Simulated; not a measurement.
**From formation energies to a reaction energy: Tl2S3**

Level of theory: DFT PBE, scalar-relativistic, plane waves, PAW. Settings: cutoff 420 eV, Γ-centred meshes spaced at most about 0.3 Å⁻¹, and about 0.25 Å⁻¹ or finer for metals (2π included), Gaussian smearing. No spin polarisation.

Formation energies are uncorrected and refer to the elements' standard structures at the same level.

Temperature and zero-point effects are left out. Weakly bound directions are ill-defined at this level, which has no dispersion term (Tl2S3 P321, Tl2S R3). These runs have no spin–orbit coupling, which can matter for Tl. The reference form of S is held partly by dispersion forces, which this level lacks.

A trial structure of Tl2S3 (reached from: Ce2O3 type (P321); relaxed: space group P321 (No. 150), a = 5.104 Å, c = 6.931 Å) has a formation energy of 0.180 eV/atom. It holds S–S units of three or more atoms (shortest 2.36 Å). At its composition the lowest mixture among the elements and 4 reference phases computed alike (others may be missing) consists of these:

| phase | source | ΔE_f (eV/atom) |
| --- | --- | --- |
| S (solid) | element | -0.001 |
| Tl2S (R3) | Materials Project | -0.353 |

The lowest database cell of S (-0.001) lies slightly below the reference, hence the non-zero entry.

Question: Write the balanced decomposition and find its energy per atom, per formula unit and per mole of formula units.

Answer: Balancing Tl and S gives Tl2S3 → 2 S + Tl2S. The left side holds 5 atoms, and the products take 2/5 (S) and 3/5 (Tl2S) of them. The mixture therefore lies at 2/5 × (-0.001) + 3/5 × (-0.353) = -0.212 eV/atom. The reaction energy is -0.212 − (0.180) = -0.392 eV/atom. Times 5 atoms that is -1.960 eV per Tl2S3, and times 96.485 it is -189 kJ per mole of Tl2S3. Decomposition is downhill, so the trial structure is unstable against this mixture.
